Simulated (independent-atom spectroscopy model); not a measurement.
Calculated for a thin film: kinematic factor at the mean atomic weight, Rutherford cross section in the laboratory frame with L'Ecuyer screening, area = atoms × cross section. Energy loss, isotope splitting and nuclear resonances are left out, resolution is ideal, and atoms about as light as the ion give no peak. Conditions: 2 MeV ⁴He ions, scattering angle 170°.

Q: Which composition gives this spectrum?

```
energy (keV)  relative intensity
         300                 6.5
        1434               100.0
```

In this model the signal per atom, relative to the largest, is 0.0218 for the peak at 300, 1.00 for the peak at 1434.

A. Ti₂Be₁₇
B. TiBe₂
C. TiBe₁₂
D. TiBe₃

A: D. Assignments: 300 Be, 1434 Ti. Intensity over signal per atom gives Be 6.5/0.0218 ≈ 300, Ti 100.0/1.00 ≈ 100, in the ratio 3 : 1.
